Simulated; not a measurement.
Ta₂F₂N:
```xyz
5
Lattice="2.8702 0.0000 0.0000 -1.4351 2.4856 0.0000 0.0000 0.0000 38.0000" Properties=species:S:1:pos:R:3 pbc="T T F"
F      0.0000     1.6571    15.9991
Ta     1.4351     0.8285    17.5309
N      0.0000     0.0000    19.0000
Ta     0.0000     1.6571    20.4691
F      1.4351     0.8285    22.0009
```
The layer is periodic in x and y and isolated along z.

Relaxed with PBE.

Problem. All from PBE in a plane-wave PAW code, unless another level is named. Give the highest zone-centre frequency.

Solution. 591 cm^-1.

Problem. And the dynamical stability at Γ?

Solution. no clearly imaginary mode.

Space group P-3m1 (M2XT2 MXene (fcc sites)-type). The layer was typed in or built on a layer type; whether it exists free-standing was not checked. Symmetry was held in the PBE relaxation. The workflow began spin-polarised and lost its moments. As this level gives no gap, phonon frequencies hold no LO–TO term and depend on the k-mesh and smearing (Fermi–Dirac, 0.1 eV here). Scalar-relativistic: spin–orbit coupling is off unless named, which matters more the heavier the elements.

Potentials: the later of the program's two PAW sets.
